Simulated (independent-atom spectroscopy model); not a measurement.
## X-ray reflectivity of Sc / SiO₂

Simulated: specular X-ray reflectivity by Parratt recursion with Névot-Croce roughness and Henke factors; no beam divergence or background; θ is the grazing angle of incidence, not 2θ. Photon energy 8047.8 eV; layers from the top.

| layer | density (g/cm³) | thickness (nm) | roughness of its top (nm) |
| --- | --- | --- | --- |
| Sc | 2.59 | 1.95 | 0.59 |
| SiO₂ | 2.2 | substrate | 0.57 |

| θ (°) | log₁₀ R |
| --- | --- |
| 0.1 | -0.02 |
| 0.15 | -0.03 |
| 0.2 | -0.06 |
| 0.25 | -1.00 |
| 0.3 | -1.52 |
| 0.35 | -1.89 |
| 0.4 | -2.18 |
| 0.45 | -2.42 |
| 0.5 | -2.62 |
| 0.55 | -2.81 |
| 0.6 | -2.97 |
| 0.65 | -3.13 |
| 0.7 | -3.27 |
| 0.75 | -3.40 |
| 0.8 | -3.53 |
| 0.85 | -3.65 |
| 0.9 | -3.76 |
| 0.95 | -3.87 |
| 1 | -3.99 |
| 1.05 | -4.09 |
| 1.1 | -4.20 |
| 1.15 | -4.31 |
| 1.2 | -4.41 |
| 1.25 | -4.52 |
| 1.3 | -4.63 |
| 1.35 | -4.73 |
| 1.4 | -4.84 |
| 1.45 | -4.95 |
| 1.5 | -5.06 |
| 1.55 | -5.17 |
| 1.6 | -5.28 |
| 1.65 | -5.39 |
| 1.7 | -5.51 |
| 1.75 | -5.62 |
| 1.8 | -5.74 |
| 1.85 | -5.86 |
| 1.9 | -5.97 |
| 1.95 | -6.09 |
| 2 | -6.21 |
| 2.05 | -6.34 |
| 2.1 | -6.46 |
| 2.15 | -6.58 |
| 2.2 | -6.70 |
| 2.25 | -6.82 |
| 2.3 | -6.94 |
| 2.35 | -7.05 |
| 2.4 | -7.17 |
| 2.45 | -7.28 |
| 2.5 | -7.39 |
| 2.55 | -7.50 |
| 2.6 | -7.61 |
| 2.65 | -7.71 |
| 2.7 | -7.81 |
| 2.75 | -7.92 |
| 2.8 | -8.02 |
| 2.85 | -8.12 |
| 2.9 | -8.22 |
| 2.95 | -8.32 |
| 3 | -8.42 |
| 3.05 | -8.53 |

The reflectivity stays below one half from 0.25° on. Away from its ends the grid shows no minima deeper than 0.02 in log₁₀ R, and log₁₀ R is -8.5 at 3.05°.
